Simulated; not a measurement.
Data:

PrSb:
```
PrSb
1.0
    0.00000     3.14494     3.14494
    3.14494     0.00000     3.14494
    3.14494     3.14494     0.00000
Sb Pr
1 1
Direct
  0.50000   0.50000   0.50000
  0.00000   0.00000   0.00000
```
Starting moments (μB, in the order of the atoms Sb Pr): -0.2 2.1.

This is the PBEsol-relaxed structure.

**Question.** All from the unnamed program at the PBEsol level (PAW), unless another level is named. Predict the electronic character.

**Answer.** metallic (no gap).

**Question.** Next, the density of states at the Fermi level?

**Answer.** 5.2 states/eV per atom (mean over ±0.08 eV).

Space group Fm-3m (rock salt). The workflow started from an entry of the Crystallography Open Database (COD). Its standing as an ambient phase is unchecked. The cell was relaxed with PBEsol under the symmetry of its start; whether a distortion lowers the energy is not shown. Magnetic state: ferromagnetic, the only order run, not a proven ground state. The cell computed holds one magnetic atom, so no antiferromagnetic order was within reach. The 4f shell is in the valence, and the state reached may lie above the lowest one. Other orbital occupations within this spin state were not tried. No Hubbard U is applied. Spin–orbit coupling is left out wherever it is not named.

Potentials: the later of the program's two PAW sets.
